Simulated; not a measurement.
# What DFT gives for KAs$_{4}$BrO$_{6}$

```yaml
crystal:
  lattice:
    - [5.19037, 0.00000, 0.00000]
    - [-2.59519, 4.49499, 0.00000]
    - [0.00000, 0.00000, 8.85126]
  atoms:
    - { symbol: As, position: [0.33330, 0.66670, 0.20800] }
    - { symbol: As, position: [0.66660, 0.33330, 0.20800] }
    - { symbol: As, position: [0.33330, 0.66670, 0.79200] }
    - { symbol: As, position: [0.66670, 0.33340, 0.79200] }
    - { symbol: Br, position: [0.00000, 0.00000, 0.00000] }
    - { symbol: O, position: [0.50000, 0.00000, 0.31800] }
    - { symbol: O, position: [0.50000, 0.50000, 0.31800] }
    - { symbol: O, position: [0.00000, 0.50000, 0.31800] }
    - { symbol: O, position: [0.00000, 0.50000, 0.68200] }
    - { symbol: O, position: [0.50000, 0.50000, 0.68200] }
    - { symbol: O, position: [0.50000, 0.00000, 0.68200] }
    - { symbol: K, position: [0.00000, 0.00000, 0.50000] }
```

The numbers come from plane-wave PAW DFT: r2SCAN, no spin polarisation, 500 eV, 6×6×3 Γ-centred k points, fermi-dirac occupations (width 0.0901 eV). Nothing was relaxed.

**Question.** What is the formation energy?

**Answer.** -1.40 eV an atom against the elements' usual phases (free molecules for gases, crystals otherwise, with no correction for O₂ or N₂), so it is bound against them; other compounds may still compete. Relaxing would lower it.

**Question.** What is the band gap?

**Answer.** The gap is 3.68 eV, indirect (the least direct gap found is 3.94 eV).

**Question.** Give the Bader charges.

**Answer.** Bader charges in e: K +0.91, As +1.77, Br -0.70, O -1.22. In the mean As gives up most and O takes most.

**Question.** Which atom feels the largest force, and which way?

**Answer.** The largest is on As1 (and as large on other atoms): 0.39 eV/Å, components (0.00, 0.00, -0.39). It makes 123° with the line to a nearest neighbour, O8 at 1.79 Å.

Origin: a database entry at a rescaled volume.

Cost: 2.8 min on 1 thread of Arm Neoverse V1, on a shared host, peak memory 1.2 GiB (start from a saved density). The time holds forces, stress, Bader, DOS, bands, ELF.
